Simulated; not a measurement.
Input:

Input:
```yaml
crystal:
  lattice:
    - [3.7697234396, -2.1721712012, 0.0]
    - [3.7697234396, 2.1721712012, 0.0]
    - [0.0, 0.0, 6.8288599939]
  atoms:
    - { symbol: B, position: [0.3069632762, 0.6930367238, 0.0207804211] }
    - { symbol: N, position: [0.6392505181, 0.3607494819, 0.9679607689] }
    - { symbol: N, position: [0.3607494819, 0.6392505181, 0.4679607689] }
    - { symbol: B, position: [0.6930367238, 0.3069632762, 0.5207804211] }
    - { symbol: B, position: [0.975922681, 0.362173358, 0.9817890207] }
    - { symbol: N, position: [0.3046897211, 0.0323054938, 0.9873364885] }
    - { symbol: N, position: [0.0323054938, 0.3046897211, 0.4873364885] }
    - { symbol: B, position: [0.362173358, 0.975922681, 0.4817890207] }
    - { symbol: B, position: [0.637826642, 0.024077319, 0.9817890207] }
    - { symbol: N, position: [0.9676945062, 0.6953102789, 0.9873364885] }
    - { symbol: N, position: [0.6953102789, 0.9676945062, 0.4873364885] }
    - { symbol: B, position: [0.024077319, 0.637826642, 0.4817890207] }
    - { symbol: H, position: [0.3608078043, 0.6391921957, 0.2207617917] }
    - { symbol: H, position: [0.6391921957, 0.3608078043, 0.7207617917] }
kpoints:
  mp_grid: { grid: [11, 11, 6] }
hamiltonian:
  xc: r2scan
  dispersion: d4
  pseudopotentials: { paw: { folder: ./paw }, kind: paw }
scf:
  occupations: { method: gaussian, width: 0.05 }
relax:
  f_tol: 0.002
  max_steps: 60
  cell: { stress_tol: 0.03 }
output: { eigenvalues: true }
```

Output (shortened):

```
Pseudopotential: B, paw, valence charge 3
Pseudopotential: N, paw, valence charge 5
Pseudopotential: H, paw, valence charge 1
Functional definition: r2SCAN
Crystal: 14 atoms, lattice volume = 111.836 Å³
Basis set: ecut = 500 eV, 2827 PW (Γ), exchange–correlation on 128×128×200 points (64 copies of the dense FFT grid, shifted against one another)
Bands: 39, of which v1, the nominal top of the filled ones, is band 25 counted from 1 (24 counted from 0)
Symmetry: 4 space group operations
Space group: Cmc21 (ITA 36), of the structure as read, at distance tolerance 4.8e-5 Å
k-points: 144 of 726 (time reversal used)
SCF 1 converged in 9 iterations: F = -3293.171768 eV  dr2 = 8.10e-8
relax step   1: F+E_penalty+E_count = -3293.17176803 eV  Δ(F+E_penalty+E_count) = +0.000e0 eV  max|allowed force component| = 2.407e-2 eV/Å  Δτ_max = 0.0000 Å  P = -0.009 GPa  Ω = 111.836 Å³  (9 SCF iters, dr2 threshold 1.00e-7 eV, accepted)
Crystal: 14 atoms, lattice volume = 111.841 Å³
SCF 2 converged in 4 iterations: F = -3293.171877 eV  dr2 = 1.11e-8
relax step   2: F+E_penalty+E_count = -3293.17187708 eV  Δ(F+E_penalty+E_count) = -1.090e-4 eV  max|allowed force component| = 1.248e-2 eV/Å  Δτ_max = 0.0019 Å  P = +0.004 GPa  Ω = 111.841 Å³  energy of the carried Pulay correction = -1.376e-6 eV  (4 SCF …
Crystal: 14 atoms, lattice volume = 111.729 Å³
SCF 3 converged in 6 iterations: F = -3293.171968 eV  dr2 = 1.76e-9
relax step   3: F+E_penalty+E_count = -3293.17196843 eV  Δ(F+E_penalty+E_count) = -9.135e-5 eV  max|allowed force component| = 5.951e-3 eV/Å  Δτ_max = 0.0024 Å  P = +0.019 GPa  Ω = 111.729 Å³  energy of the carried Pulay correction = +3.072e-5 eV  (6 SCF …
Crystal: 14 atoms, lattice volume = 111.772 Å³
SCF 4 converged in 5 iterations: F = -3293.171966 eV  dr2 = 1.74e-9
relax step   4: F+E_penalty+E_count = -3293.17196555 eV  Δ(F+E_penalty+E_count) = +2.878e-6 eV  max|allowed force component| = 2.365e-3 eV/Å  Δτ_max = 0.0006 Å  P = -0.002 GPa  Ω = 111.772 Å³  energy of the carried Pulay correction = +1.826e-5 eV  (5 SCF …
Crystal: 14 atoms, lattice volume = 111.775 Å³
SCF 5 converged in 6 iterations: F = -3293.171967 eV  dr2 = 7.50e-11
relax step   5: F+E_penalty+E_count = -3293.17196652 eV  Δ(F+E_penalty+E_count) = -9.674e-7 eV  max|allowed force component| = 9.481e-4 eV/Å  Δτ_max = 0.0004 Å  P = -0.001 GPa  Ω = 111.775 Å³  energy of the carried Pulay correction = +1.737e-5 eV  (6 SCF …
Crystal: 14 atoms, lattice volume = 111.775 Å³
SCF 6 converged in 3 iterations: F = -3293.171950 eV  dr2 = 2.05e-11
relax step   6: F+E_penalty+E_count = -3293.17194984 eV  Δ(F+E_penalty+E_count) = +1.668e-5 eV  max|allowed force component| = 9.474e-4 eV/Å  Δτ_max = 0.0000 Å  P = -0.001 GPa  Ω = 111.775 Å³  stress off target by 8.96e-4 GPa  SCF on the basis re-selected at …
SCF converged after 3 iterations
Stability not checked: this state was not tested for a lower state beside it, because too few of the mixer's solves of this state at the end of the SCF gave a …
Free energy (F): -3293.171950 eV
Harris-Foulkes:  -3293.171950 eV  (|F-HF|=9.09e-12)
Internal energy: -3293.169936 eV  (E = F + TS)
E sigma→0 (E₀):  -3293.170943 eV
Entropy (-TS):   -0.002014 eV (-0.144 meV/atom)
Fermi energy:    6.371089 eV
--- Per-component energies (eV) ---
  E_band       = -142.895971
  E_kinetic    = 1115.719471
  E_local      = -1964.113924  (includes V_loc(G=0)·N_el)
  E_nonlocal   = 256.151948
  E_hartree    = 664.206342
  E_xc         = -561.452086
  E_vxc        = -775.142680  (∫ρ·V_xc dr)
  E_paw        = -1261.218586  (= ΣΔE_a)
  E_vpaw       = -147.911660  (= ΣTr[D̂ρ^β])
  E_aug_tail   = -0.000039  (compensation charges beyond the density's cutoff)
  E_vtau       = 43.988343  (kinetic-family band-sum trace: ∫τ·v_τ [+ j·A + Jᵃ·Aᵃ] dr)
  E_ewald      = -1541.293644
  E_disp       = -0.881375  (pairwise vdW)
  E_core_change = -0.288042  (= ΣΔE_core)
  E_smearing   = -0.002014  (= −TS)
  E_closure    =  0.000000  (closes the sum)
  Σ components = -3293.171950   (vs F -3293.171950, Δ=0.00e0)
--- Forces (eV/Å), atoms counted from 1 ---
  atom   1  B      0.00000000     0.00015340    -0.00094816
  atom   2  N      0.00000000     0.00039728    -0.00062469
  atom   3  N      0.00000000    -0.00039728    -0.00062469
  atom   4  B      0.00000000    -0.00015340    -0.00094816
  atom   5  B     -0.00002774    -0.00062951     0.00024470
  atom   6  N     -0.00072841     0.00057203     0.00033843
  atom   7  N     -0.00072841    -0.00057203     0.00033843
  atom   8  B     -0.00002774     0.00062951     0.00024470
  atom   9  B      0.00002774    -0.00062951     0.00024470
  atom  10  N      0.00072841     0.00057203     0.00033843
  atom  11  N      0.00072841    -0.00057203     0.00033843
  atom  12  B      0.00002774     0.00062951     0.00024470
  atom  13  H      0.00000000    -0.00028957     0.00040115
  atom  14  H      0.00000000     0.00028957     0.00040115
  max |Σ_I F_I| component: 1.09e-5 eV/Å
--- Stress (GPa, compression-positive) ---
       -0.000410       0.000000       0.000000
        0.000000      -0.000224       0.000000
        0.000000       0.000000      -0.000896
  P = ⅓ Tr σ = -0.0005 GPa (-0.005 kbar)
--- Band table (eV; the first three rows and the last of 144) ---
  k-point 0: bands = ["-14.4014", "-14.0724", "-10.5987", "-10.5658", "-10.3767", "-10.3499", "-3.9250", "-3.6632", "-3.5731", "-3.4993", "-3.3713", "-3.2127", "-3.1618", "-3.0544", "-2.2359", "0.0325", "1.7739", "2.5292", "3.0074", "3.1257", "3.1269", …
  k-point 1: bands = ["-14.3809", "-14.0961", "-10.5960", "-10.5675", "-10.3749", "-10.3517", "-3.8522", "-3.6525", "-3.5667", "-3.5106", "-3.3752", "-3.2104", "-3.1664", "-3.0841", "-2.1802", "-0.3434", "2.0641", "2.5597", "3.0173", "3.1205", "3.1608", …
  k-point 2: bands = ["-14.3238", "-14.1596", "-10.5892", "-10.5726", "-10.3699", "-10.3565", "-3.6823", "-3.6232", "-3.5534", "-3.5413", "-3.3724", "-3.2034", "-3.1780", "-3.1721", "-1.9878", "-1.0148", "2.4498", "2.6156", "3.0428", "3.1020", "3.2566", …
  k-point 143: bands = ["-12.7250", "-12.7250", "-12.5566", "-12.5566", "-11.1388", "-11.1388", "-4.6717", "-4.6717", "-1.7230", "-1.7230", "-1.5427", "-1.5427", "-0.4474", "-0.4474", "0.1920", "0.1920", "0.5452", "0.5452", "0.6543", "0.6543", "1.4412", …
--- Relaxed structure (5 steps of the walk, 5 accepted, 1 SCFs on fresh bases) ---
  F+E_penalty+E_count = -3293.17194984 eV   max|allowed force component| = 9.474e-4 eV/Å   (the final SCF, on the basis selected at the relaxed cell)
  cell:  # Å, volume = 111.7755 Å³
    - [3.7700458939905745, -2.1717192171880373, 0.0]
    - [3.7700458939905745, 2.1717192171880373, 0.0]
    - [0.0, -2.376786990588032e-19, 6.825999299973495]
  atoms:
    - { symbol: B, position: [0.30759251971852875, 0.6924074802814713, 0.02084729131232302] }
    - { symbol: N, position: [0.6397249355600934, 0.36027506443990664, 0.9675602306238665] }
    - { symbol: N, position: [0.36027506443990664, 0.6397249355600934, 0.4675602306238666] }
    - { symbol: B, position: [0.6924074802814713, 0.30759251971852875, 0.520847291312323] }
    - { symbol: B, position: [0.9764803226773948, 0.36165853531626285, 0.9817335615397602] }
    - { symbol: N, position: [0.30537720184099104, 0.031628561025893204, 0.9873049938927538] }
    - { symbol: N, position: [0.031628561025893204, 0.30537720184099104, 0.4873049938927537] }
    - { symbol: B, position: [0.36165853531626285, 0.9764803226773948, 0.4817335615397604] }
    - { symbol: B, position: [0.6383414646837371, 0.02351967732260507, 0.9817335615397602] }
    - { symbol: N, position: [0.9683714389741068, 0.6946227981590088, 0.9873049938927538] }
    - { symbol: N, position: [0.6946227981590088, 0.9683714389741068, 0.4873049938927537] }
    - { symbol: B, position: [0.02351967732260507, 0.6383414646837371, 0.4817335615397604] }
    - { symbol: H, position: [0.3607013389032888, 0.6392986610967112, 0.2212693672987819] }
    - { symbol: H, position: [0.6392986610967112, 0.3607013389032888, 0.7212693672987819] }
```

Cost: about 18 core-minutes (a rough figure) on shared cores.

Space group Cmc2_1. The start of the workflow was typed in or built on a structure type; neither database checked (COD, Materials Project) lists it. Whether it is the stable phase at ambient conditions was not checked. Symmetry was held in the r²SCAN+D4 relaxation; its stability against distortions is not shown here. The run was without spin polarisation and gave a metal. Each B₃N₃H layer has an odd number of electrons, so a magnetic state may lie lower; none was tried.

Potentials: the earlier of the program's two PAW sets. The files were generated under PBE; for other functionals the program regenerates the frozen cores, and for LDA and PBEsol the local potential too.

The program is a plane-wave DFT code.
